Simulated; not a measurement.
InSb:
```cif
data_In2Sb2
_chemical_formula_sum 'In2 Sb2'
_space_group_name_H-M_alt 'P63mc'
_space_group_IT_number 186
_space_group_name_Hall 'P 6c -2c'
_cell_length_a 4.59730
_cell_length_b 4.59730
_cell_length_c 7.56568
_cell_angle_alpha 90.000
_cell_angle_beta 90.000
_cell_angle_gamma 120.000
loop_
_atom_site_label
_atom_site_type_symbol
_atom_site_symmetry_multiplicity
_atom_site_Wyckoff_symbol
_atom_site_fract_x
_atom_site_fract_y
_atom_site_fract_z
_atom_site_occupancy
In1 In 2 b 0.33333 0.66667 0.00044 1
Sb1 Sb 2 b 0.33333 0.66667 0.37456 1
```

Relaxed with PBEsol. PBEsol in a plane-wave PAW code gives no gap.

Task: What gap does HSE06 give on the same cell (PAW)?

Result: 0.40 eV. The hybrid was solved on a coarser mesh and at special points; its gap is the smallest among all of these. On such a mesh it can open a false gap in a semimetal.

```csv
k,v1 PBEsol,c1 PBEsol,v1 HSE06,c1 HSE06
Γ,0.00,0.00,0.00,0.40
A,-0.61,0.79,[?],[?]
K,-2.27,1.97,[?],[?]
H,-1.48,1.49,[?],[?]
M,-1.04,1.05,[?],[?]
L,-1.74,0.89,-1.89,1.49
```

Task: Top valence (v1) and lowest conduction level (c1) in eV from each method's valence maximum (which need not be a listed point): supply the withheld HSE06 values.

Result: 
- A, v1 HSE06: -0.66
- A, c1 HSE06: 1.45
- K, v1 HSE06: -2.45
- K, c1 HSE06: 2.54
- M, v1 HSE06: -1.13
- M, c1 HSE06: 1.62
- H, v1 HSE06: -1.60
- H, c1 HSE06: 2.13

Cost on shared cores: the PBEsol run (SCF on a 10×10×6 mesh, then bands and DOS) very roughly 100 core-seconds, the HSE06 run (SCF on 5×5×3, then a few points) around 3 core-minutes (rough); the tasks are unlike.

Space group P6_3mc (wurtzite). The start of the workflow was typed in or built on a structure type; neither database checked (COD, Materials Project) lists it. It is not the phase usual at ambient conditions (space group No. 216). Symmetry was held in the PBEsol relaxation; of distortions, only those at the zone centre were tested. Scalar-relativistic: spin–orbit coupling is off unless named, which matters more the heavier the elements.

Potentials: the earlier of the program's two PAW sets. The files were generated under PBE; for other functionals the program regenerates the frozen cores, and for LDA and PBEsol the local potential too.
